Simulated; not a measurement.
Given:

Relaxed hypothetical NbP (CsCl type):

```
CELL_PARAMETERS angstrom
      6.21982     0.00000     0.00000
      0.00000     3.10991     0.00000
      0.00000     0.00000     3.10991
ATOMIC_POSITIONS crystal
  Nb 0.00000 0.00000 0.00000
  Nb 0.50000 0.00000 0.00000
  P  0.25000 0.50000 0.50000
  P  0.75000 0.50000 0.50000
```

A phonon eigenvector at X = (0.5, 0.0, 0.0) is frozen into this cell: atom i moves by Q times the vector below, so Q is the largest atomic displacement, in Å. The cell is held. It is one choice among 2 degenerate patterns. (q is in reciprocal vectors of the primitive cell; the cell shown is doubled to hold the pattern.)

```json
[
 {"atom": "P3", "x": "0.000", "y": "0.000", "z": "-1.000"},
 {"atom": "P4", "x": "0.000", "y": "0.000", "z": "1.000"}
]
```

Atoms not listed stay in place.

Calculation: PBE (plane waves to 420 eV, PAW, scalar-relativistic). k mesh 8×15×15 (Γ-centred), Fermi-Dirac smearing 0.05 eV. The energy includes the smearing's −TS. With partly filled bands, energies and forces of such displacements shift with the k mesh and the smearing. NbP is run without spin polarisation. NbP was placed on the CsCl prototype; in this space group it isn't among the measured cells at hand, so it is a hypothetical phase, unless it forms under other conditions. NbP was relaxed with its symmetry unable to fall. The zero of ΔE is the undisplaced structure.

The scan covers Q from -0.100 to 0.100 Å in 13 points.

Is this a single well or a double well?

A single well with its minimum at or next to zero displacement.

Which space group does the distorted structure have?

Pmma (No. 51), lowered from Pm-3m.

What is the energy change at Q = 0.100 Å?

60 meV/cell.

What harmonic wavenumber does the curvature at Q = 0 give?

229 cm⁻¹.

(For displaced atoms, the force is minus the slope of the energy, and its curvature is a force constant, which sets phonon frequencies.)
